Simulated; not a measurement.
Relaxed hypothetical Ag (diamond):

```
CELL_PARAMETERS angstrom
      0.00000     6.03827     6.03827
      3.01914     3.01914     6.03827
      3.01914     3.01914     0.00000
ATOMIC_POSITIONS crystal
  Ag 0.00000 0.75000 0.75000
  Ag 0.50000 0.75000 0.75000
  Ag 0.00000 0.50000 0.50000
  Ag 0.50000 0.50000 0.50000
```

Two modes at X = (0.5, 0.5, 0.0) (DFPT: 55i cm⁻¹ and 55i cm⁻¹) are frozen in together at fixed cell: atom i moves by Q₁·u₁ + Q₂·u₂. The undisplaced cell, held in its symmetry, isn't the lowest point of the map. (q is in reciprocal vectors of the primitive cell; the cell shown is doubled to hold the pattern.)

| atom | u₁ | u₂ |
|---|---|---|
| Ag1 | (-0.983, -0.186, 0.000) | (0.186, -0.983, 0.000) |
| Ag2 | (0.983, 0.186, 0.000) | (-0.186, 0.983, 0.000) |
| Ag3 | (-0.186, -0.983, 0.000) | (-0.983, 0.186, 0.000) |
| Ag4 | (0.186, 0.983, 0.000) | (0.983, -0.186, 0.000) |

The numbers are results of PBEsol (plane waves to 420 eV, PAW, scalar-relativistic), not measurements. k mesh 11×11×11 (Γ-centred), Fermi-Dirac smearing 0.05 eV. Energies are smeared free energies. With partly filled bands, energies and forces of such displacements shift with the k mesh and the smearing. Ag was placed on the diamond prototype; in this space group it isn't among the measured cells at hand, so it is a hypothetical phase, unless it forms under other conditions; the measured ambient cells at hand have space group No. 225. Ag was relaxed with its symmetry unable to fall. The zero of ΔE is the undisplaced structure. Axes are in Å.

| ΔE (eV/cell) | Q₁ = -0.594 | Q₁ = -0.396 | Q₁ = -0.198 | Q₁ = 0.000 | Q₁ = 0.198 | Q₁ = 0.396 | Q₁ = 0.594 |
|---|---|---|---|---|---|---|---|
| Q₂ = -0.594 | ___ | -0.503 | ___ | -0.512 | -0.416 | -0.358 | ___ |
| Q₂ = -0.396 | -0.358 | -0.361 | -0.339 | -0.296 | -0.286 | -0.361 | -0.503 |
| Q₂ = -0.198 | -0.416 | -0.286 | -0.153 | -0.087 | -0.153 | -0.339 | ___ |
| Q₂ = 0.000 | -0.512 | -0.296 | -0.087 | 0.000 | -0.087 | -0.296 | -0.512 |
| Q₂ = 0.198 | ___ | -0.339 | -0.153 | -0.087 | -0.153 | -0.286 | -0.416 |
| Q₂ = 0.396 | -0.503 | -0.361 | -0.286 | -0.296 | -0.339 | -0.361 | -0.358 |
| Q₂ = 0.594 | ___ | -0.358 | -0.416 | -0.512 | ___ | -0.503 | ___ |

**Question.** Some entries are withheld; supply them.

**Answer.** 
- Q₂ = -0.594, Q₁ = -0.594: -0.400
- Q₂ = -0.594, Q₁ = -0.198: -0.554
- Q₂ = -0.594, Q₁ = 0.594: -0.400
- Q₂ = -0.198, Q₁ = 0.594: -0.554
- Q₂ = 0.198, Q₁ = -0.594: -0.554
- Q₂ = 0.594, Q₁ = -0.594: -0.400
- Q₂ = 0.594, Q₁ = 0.198: -0.554
- Q₂ = 0.594, Q₁ = 0.594: -0.400

(A displaced cell: forces are minus the slopes of the energy, force constants its curvatures, and phonons follow from these.)
